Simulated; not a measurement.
# BaB2, settings compared

Run with:

```bash
dft run input.yaml --threads 1 --pin off --max-ram 2560MiB --backend cpu --events-out ev --progress --plain --runs-dir out
```

Input:

```yaml
crystal:
  lattice:
    - [3.720893, 0.0, 0.0]
    - [-1.860446, 3.222392, 0.0]
    - [0.0, 0.0, 3.891444]
  atoms:
    - { symbol: Ba, position: [0.0, 0.0, 0.0] }
    - { symbol: B, position: [0.3333, 0.6667, 0.5] }
    - { symbol: B, position: [0.6666, 0.3333, 0.5] }
  symmetry: { tolerance: 0.0003 }
kpoints:
  mp_grid: { grid: [6, 6, 5], shift: [0, 0, 0] }
magnetization:
  spin_polarized: false
scf:
  occupations: { method: methfessel_paxton, width: 0.0157 }
hamiltonian:
  pseudopotentials: { kind: paw }
  xc: r2scan
basis:
  ecutwfc: 500
output:
  forces: true
  stress: true
  eigenvalues: true
  write_density: true
  write_potential: true
  elf: true
  volumetric_format: npy
```

Origin of the cell: a known structure type with other elements, at an estimated volume, so it need not be a known compound.

Output of this run (shortened):

```
Warning: the atoms were moved onto the symmetric positions of the space group found under crystal.symmetry.tolerance 3.0e-4 (fractional; no operation is sought that the atoms, as they stand i […]
Pseudopotentials: kind: paw
Pseudopotential: Ba, paw, valence charge 10, recommended cutoff 500 eV (meta_gga), Ba.paw
Pseudopotential: B, paw, valence charge 3, recommended cutoff 500 eV (meta_gga), B.paw
Functional definition: r2SCAN
  exchange = r2scan_x(k0 = k0, k1 = k1, a1 = a1)
  correlation = r2scan_c
Crystal: 3 atoms, lattice volume = 46.659 Å³
Basis set: ecut = 500 eV, 1191 PW (Γ), exchange–correlation on 120×120×120 points (64 copies of the dense FFT grid, shifted against one another)
Bands: 12, of which v1, the nominal top of the filled ones, is band 8 counted from 1 (7 counted from 0)
Symmetry: 24 space group operations
[… 8 lines left out …]
Initial density: superposition of atomic densities (neutral atoms: chi_scale 0, normalization atom), corrected by the library's trained network
Functional: x = r2scan, c = r2scan; τ floored in thin density (d = 2e-4 eV/Å³)
SCF iter   1: F=—  HF=-6274.880959 eV  Δρ=4.81e-3  dr2=7.66e-3  dr2_τ=9.75e-2
SCF iter   2: F=—  HF=-6275.012531 eV  S|Δr|=    0.00e0  Δρ=2.75e-3  dr2=2.03e-3  dr2_τ=1.31e-4  defer=2
SCF iter   3: F=—  HF=-6275.013850 eV  S|Δr|=    0.00e0  Δρ=4.90e-4  dr2=5.85e-5  dr2_τ=6.80e-6  defer=2
SCF iter   4: F=—  HF=-6275.013899 eV  S|Δr|=    0.00e0  Δρ=5.28e-5  dr2=2.08e-6  dr2_τ=1.56e-7  defer=2
SCF iter   5: F=—  HF=-6275.013899 eV  S|Δr|=    0.00e0  Δρ=2.07e-5  dr2=1.76e-7  dr2_τ=1.12e-8  defer=2
SCF iter   6: F=-6275.013899 eV  HF=-6275.013899 eV  S|Δr|=    0.00e0  Δρ=3.29e-6  dr2=2.55e-9  dr2_τ=1.87e-10
SCF 1 converged in 6 iterations: F = -6275.013899 eV  dr2 = 2.55e-9
SCF converged after 6 iterations
Stability not checked: this state was not tested for a lower state beside it, because cold or Methfessel-Paxton smearing, or corrected tetrahedra, fill the levels in a way that the test cannot read (fill_not_monotonic; […]
Free energy (F): -6275.013899 eV
Harris-Foulkes:  -6275.013899 eV  (|F-HF|=6.57e-9)
Internal energy: -6275.013853 eV  (E = F + TS)
E sigma→0 (E₀):  -6275.013887 eV
Entropy (-TS):   -0.000046 eV (-0.015 meV/atom)
Fermi energy:    10.936002 eV
--- Per-component energies (eV) ---
  E_band       = 15.026882
  E_kinetic    = 260.677563
  E_local      = -187.972940  (includes V_loc(G=0)·N_el)
  E_nonlocal   = 80.924118
  E_hartree    = 59.772677
  E_xc         = -218.589547
  E_vxc        = -227.729259  (∫ρ·V_xc dr)
  E_paw        = -5411.858628  (= ΣΔE_a)
  E_vpaw       = -41.060581  (= ΣTr[D̂ρ^β])
  E_aug_tail   = -0.000003  (compensation charges beyond the density's cutoff)
  E_vtau       = 10.642550  (kinetic-family band-sum trace: ∫τ·v_τ [+ j·A + Jᵃ·Aᵃ] dr)
  E_ewald      = -858.000624
  E_core_change = 0.033532  (= ΣΔE_core)
  E_smearing   = -0.000046  (= −TS)
  Σ components = -6275.013899   (vs F -6275.013899, Δ=0.00e0)
--- Forces (eV/Å), atoms counted from 1 ---
  atom   1  Ba    -0.000000     0.000000     0.000000
  atom   2  B      0.000000    -0.000000     0.000000
  atom   3  B      0.000000     0.000000     0.000000
  max |Σ_I F_I| component: 1.48e-16 eV/Å
--- Stress (GPa, compression-positive) ---
       -6.461168      -0.000000       0.000000
        0.000000      -6.461168       0.000000
        0.000000       0.000000      35.998722
  P = ⅓ Tr σ = 7.6921 GPa (76.921 kbar)
```

The same input was run again with these changes:

1. `scf.n_extra_bands` default → 16
2. `scf.eigensolver.kind` default → davidson; `basis.precision` default → f64
3. `scf.n_extra_bands` default → 16; `hamiltonian.dispersion` default → d4
4. `magnetization` { spin_polarized: false } → default; `crystal.atoms[0].spin` default → 2.0; `scf.max_iter` default → 60; typed moments: Ba1 2

| run | end | SCF iterations | P (GPa) | max force component (eV/Å) | moment (μB) | ΔE(σ→0) (meV/atom) |
| --- | --- | --- | --- | --- | --- | --- |
| base | converged | 6 | 7.69 | 0.000 | – | 0 |
| 1 | converged | 5 | 7.69 | 0.000 | – | 0.00 |
| 2 | converged | 5 | 7.69 | 0.000 | – | 0.00 |
| 3 | converged | 5 | 6.64 | 0.000 | – | – |
| 4 | input refused | 0 | – | – | – | – |

Energies are compared only where functional, datasets, charge and starting cell are the same.

Caveats of the base run: the k mesh is coarse if the cell is a metal.

The base run ran for 1.4 s on 1 thread of AMD EPYC 9R45 (Zen 5) (shared host), peak memory 0.48 GiB, from the program's own first density.
